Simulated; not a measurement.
The relaxed structure here is a generated cell of AlNi: the first start was made by placing the elements on the sites of a structure type, and the end was not matched to a known phase here, so it may be hypothetical. Known forms of AlNi include space group No. 221.

One stationary structure of AlNi. Space group Imma (No. 74). Calculation: r2SCAN (plane waves to 500 eV, PAW, scalar-relativistic).

```xyz
4
Lattice="-1.6275 1.8313 3.9851 1.6275 -1.8313 3.9851 1.6275 1.8313 -3.9851" Properties=species:S:1:pos:R:3 pbc="T T T"
Al     1.6275     0.9156    -0.9541
Al     0.0000     0.9156     4.9392
Ni     0.0000     0.9156     0.9878
Ni     1.6275     0.9156     2.9972
```

```json
{
  "volume_per_atom": "11.88 Å³",
  "band_gap": "no gap (metallic)",
  "Density of states at the Fermi level": "about 0.23 states/eV/atom (0.05 eV Fermi–Dirac broadening, 19×19×19 k-mesh)",
  "shortest_distances": "Al–Ni 2.45 Å; Ni–Ni 2.59 Å; Al–Al 2.64 Å",
  "k-mesh": "19×19×19"
}
```

Band energies at high-symmetry points (eV from the Fermi level; labels of this space group; no spin-orbit coupling), from −5 eV up to 3.1 eV:

```tsv
point	energies
Γ	-4.45 -3.57 -3.12 -2.82 -2.49 -2.40 -2.38 -2.36 -1.86 -1.61 -1.53 2.25 2.61 2.95
X	-3.81 -3.47 -3.00 -2.72 -2.07 -2.04 -1.55 -1.49 -1.17 -0.91 -0.88 1.79
F2	-3.52 -3.32 -2.85 -2.57 -2.46 -1.47 -1.27 -1.20 -1.19 -1.03 2.80
Σ0	-3.52 -3.32 -2.85 -2.57 -2.46 -1.47 -1.27 -1.20 -1.19 -1.03 2.80
Y0	-3.30 -2.97 -2.90 -2.24 -2.22 -2.06 -1.59 -1.37 -1.05 -1.00 3.07
U0	-3.30 -2.97 -2.90 -2.24 -2.22 -2.06 -1.59 -1.37 -1.05 -1.00 3.07
R	-4.86 -3.54 -3.20 -3.09 -2.89 -2.04 -1.52 -1.30 -1.24 -1.23 -1.00 1.18
W	-4.48 -4.48 -3.07 -3.07 -2.49 -2.49 -1.82 -1.82 -1.38 -1.38 -1.20 -1.20 2.52 2.52
```

No spin polarisation in the result. A magnetic state may lie lower.

It was reached from a disturbed copy of a Fd-3m (No. 227) cell (AFLOW prototype AB_cF16_227_a_b (B32, as in NaTl)), against which it lies -0.25 eV/atom.
